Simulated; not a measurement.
One crystal and one scan (energy against volume) at two levels, PBE (plane waves to 420 eV, PAW, scalar-relativistic) and PBEsol (plane waves to 420 eV, PAW, scalar-relativistic), each from its own relaxed cell and on its own mesh. The cell shown is that of PBE.

YN (rock salt)

```
CELL_PARAMETERS angstrom
      0.00000     2.45292     2.45292
      2.45292     0.00000     2.45292
      2.45292     2.45292     0.00000
ATOMIC_POSITIONS crystal
  Y  0.00000 0.00000 0.00000
  N  0.50000 0.50000 0.50000
```

The volume is varied about the relaxed value V₀ at fixed cell shape. Symmetry pins the atoms to their sites.

Energies are smeared free energies. The relaxation of YN began in P3_121 and ended in this group. YN is run without spin polarisation. YN was relaxed with its symmetry unable to fall. Percentages come from the unrounded values. Both scans cover V/V₀ from 0.940 to 1.060.

Results of PBE:

```
Property                                                   Value
---------------------------------------------------------  -----
Lattice constant a (Å)                                     4.906
Band gap of the relaxed cell, no spin-orbit coupling (eV)   0.21
Pressure at the smallest volume (GPa)                       11.2
Energy cost of the largest compression (meV/atom)           29.4
Energy cost of the largest expansion (meV/atom)             23.9
Bulk modulus B₀ (third-order Birch-Murnaghan fit) (GPa)    159.3
Pressure for 5 % compression (fit) (GPa)                     9.1
```

### Question
Estimate the PBEsol values.

### Answer
```json
[
 {"quantity": "Lattice constant a (Å)", "PBEsol": "4.856", "PBE − PBEsol": "+0.050 (+1.0 %)"},
 {"quantity": "Band gap of the relaxed cell, no spin-orbit coupling (eV)", "PBEsol": "0.08", "PBE − PBEsol": "+0.13"},
 {"quantity": "Pressure at the smallest volume (GPa)", "PBEsol": "12.1", "PBE − PBEsol": "-0.9 (-7 %)"},
 {"quantity": "Energy cost of the largest compression (meV/atom)", "PBEsol": "30.6", "PBE − PBEsol": "-1.2 (-3.9 %)"},
 {"quantity": "Energy cost of the largest expansion (meV/atom)", "PBEsol": "24.9", "PBE − PBEsol": "-1.0 (-4 %)"},
 {"quantity": "Bulk modulus B₀ (third-order Birch-Murnaghan fit) (GPa)", "PBEsol": "171.2", "PBE − PBEsol": "-11.9 (-7.0 %)"},
 {"quantity": "Pressure for 5 % compression (fit) (GPa)", "PBEsol": "9.8", "PBE − PBEsol": "-0.7 (-7 %)"}
]
```

PBE gives the higher value for: lattice constant a; band gap of the relaxed cell, no spin-orbit coupling. PBE gives the lower value for: pressure at the smallest volume; energy cost of the largest compression; energy cost of the largest expansion; bulk modulus B₀; pressure for 5 % compression. For the lattice constant a the reference is 4.877 Å (measured, room temperature or unstated; as given in G. Soto, M.G. Moreno-Armenta, A. Reyes-Serrato, Computational Materials Science (2007), arXiv:cond-mat/0703568): it holds thermal shifts, so no verdict is drawn.  Neither level is exact: the differences show how much the result hangs on the functional.

(Under strain, the slope of the energy per volume gives the stress and its curvature an elastic modulus.)
